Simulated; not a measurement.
Profile along the Li–Li line in Li (fcc, Cu type)

Li (fcc, Cu type), conventional cell a = b = c = 4.3222 Å, α = β = γ = 90.00°. The calculation uses the primitive cell of 1 atom, to which meshes and values per cell refer.

Fields along a shortest Li–Li line of a {100} plane (3.06 Å), from Li to Li, interpolated on the slice's grid (step about 0.1 Å). Calculation: PBE (plane waves to 420 eV, PAW, scalar-relativistic). k mesh 18×18×18. Inside the PAW spheres the values are not all-electron values, and peaks at nuclei hang on which shells count as valence. Li was relaxed with its symmetry unable to fall. This is one of several known forms of Li; the measured ambient cells at hand have space group No. 229.

| distance from Li (Å) | valence electron density (e/Å³) | electron localisation function |
|---|---|---|
| 0.00 | 9.48 | x |
| 0.31 | 4.42 | x |
| 0.61 | 0.28 | 0.17 |
| 0.92 | 0.06 | 0.03 |
| 1.22 | 0.05 | 0.35 |
| 1.53 | 0.05 | 0.55 |
| 1.84 | 0.05 | 0.35 |
| 2.14 | 0.06 | 0.03 |
| 2.45 | 0.28 | 0.17 |
| 2.75 | 4.42 | x |
| 3.06 | 9.48 | x |

x: too close to a nucleus for the ELF to mean much.

Density on the Li–Li line (3.06 Å) at its midpoint: 0.05 e/Å³. ELF at that point: 0.55. ELF maximum in the middle third of the Li–Li line: 0.55, 1.5 Å from Li.
